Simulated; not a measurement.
**Polymorphs of Ti2B3**

These are results of DFT PBE, scalar-relativistic, plane waves, PAW, not measurements. Settings: cutoff 420 eV, Γ-centred meshes spaced at most about 0.3 Å⁻¹, and about 0.25 Å⁻¹ or finer for metals (2π included), Gaussian smearing. Spin is collinear in cells that carry moments; the others ran without spin or lost their moments.

Energies over the elements count from the elements' standard structures at the same level, with no fitted energy shifts.

All energies are static (0 K, no zero-point motion). Larger cells and other orderings weren't all tried, so the list isn't exhaustive. Another magnetic order may lie lower.

Invented guesses were relaxed alike, and ends that match in structure, energy and magnetic state were merged. ΔE counts from the first row. Coordination counts B atoms around Ti (those within 1.25 times the shortest such distance or 1.15 times the sum of covalent radii, 1.27 where that leaves under three; a plus sign parts nearer from farther groups; a slash parts the counts of unlike sites). The ends were matched against large subsets of the Crystallography Open Database and the Materials Project, so a missing match doesn't prove that a structure is unreported.

| # | reached from | type and space group | atoms | Å³/atom | coordination | ΔE (meV/atom) | gap on mesh (eV) | moments | in databases |
| --- | --- | --- | --- | --- | --- | --- | --- | --- | --- |
| 1 | a relaxed cell, shaken at random and relaxed again | P-4m2 (No. 115) | 5 | 10.0 | Ti 8 | 0 | 0.00 | none | no match |
| 2 | a relaxed cell, shaken at random and relaxed again | C2/m (No. 12) | 5 | 10.8 | Ti 8 | 222 | 0.00 | none | no match |
| 3 | Cu3Te2 type (P4mm) | P4mm (No. 99) | 5 | 10.3 | Ti 4+1/8 | 366 | 0.00 | none | no match |
| 4 | Co3Ge2 type (P-6m2) | P-6m2 (No. 187) | 5 | 10.4 | Ti 8/3+6 | 468 | 0.00 | none | no match |
| 5 | A-type sesquioxide type (P-3m1) | P-3m1 (No. 164) | 5 | 10.8 | Ti 8 | 609 | 0.00 | none | no match |
| 6 | random cell | P4/mmm (No. 123) | 5 | 12.5 | Ti 6 | 775 | 0.00 | parallel, 0.3 μB | no match |
| 7 | random cell | P4/mmm (No. 123) | 5 | 16.5 | Ti 4 | 913 | 0.00 | none | no match |
| 8 | Cd3P2 type (Pn-3m) | Pn-3m (No. 224) | 10 | 12.9 | Ti 6 | 1202 | 0.00 | none | no match |
| 9 | random cell | Pm-3m (No. 221) | 5 | 12.3 | Ti 6/12 | 1452 | 0.00 | none | no match |

The lowest: Space group P-4m2 (No. 115), tetragonal, a = 3.211 Å, c = 4.849 Å. Ti is surrounded by 8 B at 2.21–2.49 Å and 4 Ti at 2.91 Å; B on a site of symmetry -4m2 has 4 B at 1.88 Å and 4 Ti at 2.21 Å; B on a site of symmetry 2mm is surrounded by 2 B at 1.88 Å and 6 Ti at 2.33–2.49 Å. Its energy over the elements is −0.51 eV/atom. A negative formation energy is needed for stability but isn't enough: competing phases decide. An observed structure of this formula, if there is one, may be missing.

```cif
data_structure
_symmetry_space_group_name_H-M 'P-4m2'
_symmetry_Int_Tables_number 115
_cell_length_a 3.2113
_cell_length_b 3.2113
_cell_length_c 4.8488
_cell_angle_alpha 90.000
_cell_angle_beta 90.000
_cell_angle_gamma 90.000
_cell_volume 50.00
loop_
_atom_site_label
_atom_site_type_symbol
_atom_site_symmetry_multiplicity
_atom_site_Wyckoff_symbol
_atom_site_fract_x
_atom_site_fract_y
_atom_site_fract_z
_atom_site_occupancy
Ti1 Ti 2 g 0.50000 0.00000 0.68753 1
B1 B 1 b 0.50000 0.50000 0.00000 1
B2 B 2 g 0.00000 0.50000 0.79943 1
```

The second: Space group C2/m (No. 12), monoclinic, a = 5.279 Å, b = 4.413 Å, c = 4.664 Å, β = 96.8°. Ti is surrounded by 5 B at 2.18–2.35 Å, 1 B at 2.50 Å, 2 B at 2.63 Å and 1 Ti at 2.88 Å; around B on a site of symmetry 2/m lie 2 B at 1.62 Å, 2 Ti at 2.18 Å and 4 Ti at 2.63 Å; B on a site of symmetry m has 1 B at 1.62 Å, 4 Ti at 2.22–2.35 Å and 1 Ti at 2.50 Å. Counting B atoms around Ti, the first and the second both have Ti 8. The first holds B–B nets (shortest 1.88 Å); the second holds B–B units of three or more atoms (shortest 1.62 Å). Shaken at random and relaxed again, row 3 falls into row 1, 0.37 eV/atom lower, so it is a saddle point or a shallow minimum. Cells without such a test can be saddle points.

```cif
data_structure
_symmetry_space_group_name_H-M 'C2/m'
_symmetry_Int_Tables_number 12
_cell_length_a 5.2794
_cell_length_b 4.4128
_cell_length_c 4.6644
_cell_angle_alpha 90.000
_cell_angle_beta 96.809
_cell_angle_gamma 90.000
_cell_volume 107.90
loop_
_atom_site_label
_atom_site_type_symbol
_atom_site_symmetry_multiplicity
_atom_site_Wyckoff_symbol
_atom_site_fract_x
_atom_site_fract_y
_atom_site_fract_z
_atom_site_occupancy
Ti1 Ti 4 i 0.31987 0.00000 0.74265 1
B1 B 2 a 0.00000 0.00000 0.00000 1
B2 B 4 i 0.23416 0.00000 0.25732 1
```

Some candidate types were left out of the draw beforehand, so a known form may be missing.
